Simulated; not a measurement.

First guess:

```yaml
crystal:
  lattice:
    - [3.99911, 0.00000, 0.00000]
    - [-1.99955, 3.46333, 0.00000]
    - [0.00000, 0.00000, 6.51855]
  atoms:
    - { symbol: Ru, position: [0.33333, 0.66667, 0.00000] }
    - { symbol: Ru, position: [0.66667, 0.33333, 0.50000] }
    - { symbol: Si, position: [0.33333, 0.66667, 0.37600] }
    - { symbol: Si, position: [0.66667, 0.33333, 0.87600] }
```

Theory: DFT, PBE, PAW with the program's default frozen-core files, scalar-relativistic.

Cell and atoms relax within the symmetry of the start on a 10×10×5 k mesh with 0.03 eV Fermi–Dirac smearing.

The start is built from a prototype, known or not as a phase of this compound; the cutoff is 420 eV.

**Question.** What is the pressure of the first guess?

**Answer.** -14.50 GPa.

**Question.** What does it relax to?

**Answer.** a = 4.067 Å, b = 4.067 Å, c = 4.772 Å, α = 90.00°, β = 90.00°, γ = 120.00° (conventional cell), 17.08 Å³ per atom:
```cif
data_structure
_symmetry_space_group_name_H-M 'P6_3/mmc'
_symmetry_Int_Tables_number 194
_cell_length_a 4.0666
_cell_length_b 4.0666
_cell_length_c 4.7715
_cell_angle_alpha 90.000
_cell_angle_beta 90.000
_cell_angle_gamma 120.000
_cell_volume 68.33
loop_
_atom_site_label
_atom_site_type_symbol
_atom_site_symmetry_multiplicity
_atom_site_Wyckoff_symbol
_atom_site_fract_x
_atom_site_fract_y
_atom_site_fract_z
_atom_site_occupancy
Ru1 Ru 2 d 0.33333 0.66667 0.75000 1
Si1 Si 2 c 0.33333 0.66667 0.25000 1
```

**Question.** How much energy does the relaxation release?

**Answer.** 566 meV/atom.

Timing: the run behind this (4 atoms in its input) took 61 s on one thread (processor not recorded). The program was a development build.
